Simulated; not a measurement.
A starting guess for AlGaAs₂:

```
CELL_PARAMETERS angstrom
      4.00010     0.00000     0.00000
      0.00000     4.00010     0.00000
      0.00000     0.00000     5.65700
ATOMIC_POSITIONS crystal
  Ga 0.00000 0.00000 0.00000
  As 0.50000 0.00000 0.24966
  Al 0.50000 0.50000 0.50000
  As 0.00000 0.50000 0.75034
```

What pressure and largest force component does PBEsol (plane waves, PAW) find here?

0.4 GPa and 0.04 eV/Å.

Cell and atoms are relaxed under the start's symmetry. What changes?

The volume grows by 0.6 % and the energy changes by 0 meV/atom; space group P-4m2. Structure at the end of this first relaxation, on a coarse k-mesh:
```
CELL_PARAMETERS angstrom
      4.01292     0.00000     0.00000
      0.00000     4.01292     0.00000
      0.00000     0.00000     5.65314
ATOMIC_POSITIONS crystal
  Ga 0.00000 0.00000 0.00000
  As 0.50000 0.00000 0.25025
  Al 0.50000 0.50000 0.50000
  As 0.00000 0.50000 0.74975
```

The start of the workflow was typed in or built on a structure type; neither database checked (COD, Materials Project) lists it. Whether it is the stable phase at ambient conditions was not checked. Symmetry was held in the PBEsol relaxation; whether a distortion lowers the energy is not shown.

Potentials: the earlier of the program's two PAW sets. The files were generated under PBE; for other functionals the program regenerates the frozen cores, and for LDA and PBEsol the local potential too.
